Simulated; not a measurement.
A starting guess for NbGa$_{3}$:

```xyz
4
Lattice="-1.8965 1.8965 4.3525 1.8965 -1.8965 4.3525 1.8965 1.8965 -4.3525" Properties=species:S:1:pos:R:3 pbc="T T T"
Ga     0.0000     0.0000     4.3525
Ga     0.0000     1.8965     2.1762
Ga     1.8965     0.0000     2.1762
Nb     0.0000     0.0000     0.0000
```

What pressure does PBEsol (plane waves, PAW) find here?

-1.8 GPa.

Cell and atoms are relaxed under the start's symmetry. What changes?

The volume shrinks by 1.3 % and the energy changes by -1 meV/atom; space group I4/mmm. Structure at the end of this first relaxation, on a 12×12×12 k-mesh:
```xyz
4
Lattice="-1.8868 1.8868 4.3382 1.8868 -1.8868 4.3382 1.8868 1.8868 -4.3382" Properties=species:S:1:pos:R:3 pbc="T T T"
Ga     0.0000     0.0000     4.3382
Ga     0.0000     1.8868     2.1691
Ga     1.8868     0.0000     2.1691
Nb     0.0000     0.0000     0.0000
```

The workflow started from an entry of the Crystallography Open Database (COD, 293 K). Its standing as an ambient phase is unchecked. The PBEsol relaxation kept the symmetry of its start; its stability against distortions is not shown here. No spin polarisation was allowed.

Potentials: the later of the program's two PAW sets.
